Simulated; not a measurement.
Monolayer Ti2CF2 (M2XT2 MXene (fcc sites)-type, P-3m1 in the vacuum cell, 5 atoms) under equal strain ε along x and y, atoms relaxed, DFT-PBE with PAW potentials. Strained cells keep size and symmetry, so buckling is not allowed; words on stability below refer to the unstrained layer.

```csv
ε (%),tension xx (N/m)
-4,-10.51
-2,-5.15
0,-0.01
2,?
4,8.52
```

Problem. Fit the shown tensions and predict the withheld one.

Solution. A parabola gives σ = -0.07 + 238.4ε + (-585)ε² N/m, whose slope estimates C11 + C12. At ε = 0.02 that is 4.46 N/m. The run itself gave 4.58 N/m.

The layer was typed in or built on a layer type; whether it exists free-standing was not checked. Symmetry was held in the PBE relaxation; its stability against distortions is not shown here. The run is not spin-polarised.

Potentials: the later of the program's two PAW sets.
